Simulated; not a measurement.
Method: DFT PBE, scalar-relativistic, plane waves, PAW. All cells share a 420 eV cutoff and Γ-centred k meshes spaced at most about 0.3 Å⁻¹ (about 0.25 or finer for metals, 2π included). No spin polarisation.

All energies are static (0 K, no zero-point motion).

Problem. Which of these relaxed structures of SiBF is the lowest in energy?
1.

Space group Pmma (No. 51). a = 4.923 Å, b = 3.312 Å, c = 5.218 Å, α = 90.00°, β = 90.00°, γ = 90.00°
| atom | site | symmetry | x | y | z |
| --- | --- | --- | --- | --- | --- |
| Si | 2c | .2/m. | 0.0000 | 0.0000 | 0.5000 |
| B | 2f | mm2 | 0.2500 | 0.5000 | 0.4055 |
| F | 2e | mm2 | 0.2500 | 0.0000 | 0.7926 |

2.

Space group P4/mmm (No. 123). a = 3.035 Å, b = 3.035 Å, c = 4.023 Å, α = 90.00°, β = 90.00°, γ = 90.00°
```
atom  site  symmetry       x       y       z
  Si    1d     4/mmm  0.5000  0.5000  0.5000
   B    1b     4/mmm  0.0000  0.0000  0.5000
   F    1a     4/mmm  0.0000  0.0000  0.0000
```

3.

Space group P4/nmm:1 (No. 129). a = 3.082 Å, b = 3.082 Å, c = 6.160 Å, α = 90.00°, β = 90.00°, γ = 90.00°
```json
{"atom": "Si", "site": "2c", "symmetry": "4mm", "x": "0.5000", "y": "0.0000", "z": "0.7625"}
{"atom": "B", "site": "2c", "symmetry": "4mm", "x": "0.5000", "y": "0.0000", "z": "0.1129"}
{"atom": "F", "site": "2b", "symmetry": "-4m2", "x": "0.0000", "y": "0.0000", "z": "0.5000"}
```

4.

Space group Pmmm (No. 47). a = 2.220 Å, b = 3.741 Å, c = 4.998 Å, α = 90.00°, β = 90.00°, γ = 90.00°
```tsv
atom	site	symmetry	x	y	z
Si	1e	mmm	0.0000	0.5000	0.0000
B	1c	mmm	0.0000	0.0000	0.5000
F	1a	mmm	0.0000	0.0000	0.0000
```

Solution. 1. The next of these, cell 2, lies 271 meV/atom higher. Cell 1 holds Si–Si chains (shortest 2.46 Å); cell 4 holds Si–Si chains (shortest 2.22 Å) (bonds between like non-metal atoms; other contacts aren't counted). All come from invented guesses.

No dispersion correction is applied, so the spacing and binding between layers, chains or molecules are poorly described (Pmma, Pmmm), and this can change margins and order among such cells. Cells relaxed within their symmetry can be saddle points. Some types were kept out of the candidates beforehand, so the set may lack a known form.
